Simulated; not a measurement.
Ga2O3:
```cif
data_Ga8O12
_chemical_formula_sum 'Ga8 O12'
_space_group_name_H-M_alt 'Cmcm'
_space_group_IT_number 63
_space_group_name_Hall '-C 2c 2'
_cell_length_a 2.77343
_cell_length_b 9.23986
_cell_length_c 7.19586
_cell_angle_alpha 90.000
_cell_angle_beta 90.000
_cell_angle_gamma 90.000
loop_
_atom_site_label
_atom_site_type_symbol
_atom_site_symmetry_multiplicity
_atom_site_Wyckoff_symbol
_atom_site_fract_x
_atom_site_fract_y
_atom_site_fract_z
_atom_site_occupancy
Ga1 Ga 4 c 0.00000 0.24699 0.25000 1
Ga2 Ga 4 a 0.00000 0.00000 0.00000 1
O1 O 8 f 0.00000 0.63679 0.07608 1
O2 O 4 c 0.00000 0.10672 0.75000 1
```
(The calculation used a cell of 10 atoms; values per cell refer to that cell.)

Relaxed at zero pressure with DFT-r²SCAN with PAW potentials.

### Question
The volume is raised by 9 % and shape and atoms relax at that volume. What pressure results, and how do the axes share the change?

### Answer
-11.1 GPa; a 0.9 %, b 2.1 %, c 5.8 %; the energy rises by 33 meV/atom.

### Question
The gap sampled on the k-mesh is 2.33 eV before. And after?

### Answer
1.91 eV.

### Question
Give the new structure.

### Answer

Space group Cmcm (No. 63); a = 2.800 Å, b = 9.433 Å, c = 7.611 Å, α = β = γ = 90.00°

```json
[
 {"atom": "Ga", "site": "4c", "symmetry": "m2m", "x": "0.0000", "y": "0.2420", "z": "0.2500"},
 {"atom": "Ga", "site": "4a", "symmetry": "2/m..", "x": "0.0000", "y": "0.0000", "z": "0.0000"},
 {"atom": "O", "site": "8f", "symmetry": "m..", "x": "0.0000", "y": "0.6300", "z": "0.0805"},
 {"atom": "O", "site": "4c", "symmetry": "m2m", "x": "0.0000", "y": "0.1174", "z": "0.7500"}
]
```

The phase is kept; no other phase was compared at this pressure.

The workflow started from a Materials Project entry (that database holds measured and hypothetical structures alike); the Crystallography Open Database copy checked does not list it. It is not the phase usual at ambient conditions (space group No. 12, 167). Symmetry was held in the r²SCAN relaxation. At this level the phase is dynamically unstable (imaginary phonons). Spin–orbit coupling is left out wherever it is not named.

Potentials: the earlier of the program's two PAW sets. The files were generated under PBE; for other functionals the program regenerates the frozen cores, and for LDA and PBEsol the local potential too.
